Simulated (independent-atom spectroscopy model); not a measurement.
Calculated for a thin film: kinematic factor at the mean atomic weight, Rutherford cross section in the laboratory frame with L'Ecuyer screening, area = atoms × cross section. Energy loss, isotope splitting and nuclear resonances are left out, resolution is ideal, and atoms about as light as the ion give no peak. Conditions: 3 MeV ⁷Li ions, scattering angle 170°.

Q: Which composition gives this spectrum?

```csv
energy (keV),relative intensity
463,3.2
1486,10.8
2572,100.0
```

In this model the signal per atom, relative to the largest, is 0.00802 for the peak at 463, 0.0717 for the peak at 1486, 1.00 for the peak at 2572.

A. Ca₃Ta₂O₈
B. Ca₂Ta₂O₇
C. Ca₄Ta₂O₉
D. Ca₂TaO₈

A: A. Assignments: 463 O, 1486 Ca, 2572 Ta. Intensity over signal per atom gives O 3.2/0.00802 ≈ 400, Ca 10.8/0.0717 ≈ 150, Ta 100.0/1.00 ≈ 100, in the ratio 8 : 3 : 2.
